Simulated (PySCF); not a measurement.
## What different calculations give for C4H11In (SMILES C[CH2][In]([CH3])[CH3])

```csv
quantity,value,level,conditions
highest occupied level,-7.90 eV,"CAM-B3LYP/def2-TZVP, PySCF",[1]
highest occupied level,-5.49 eV,"PBE/def2-TZVP, PySCF",[1]
highest occupied level,-8.87 eV,"ωB97X/def2-TZVP, PySCF",[1]
orbital gap,7.77 eV,"CAM-B3LYP/def2-TZVP, PySCF",[1]
orbital gap,3.88 eV,"PBE/def2-TZVP, PySCF",[1]
orbital gap,9.69 eV,"ωB97X/def2-TZVP, PySCF",[1]
```

[1] gas phase, geometry PBE0-D3(BJ)/def2-SVP.

Each value carries the errors of the level beside it; levels differ from row to row.
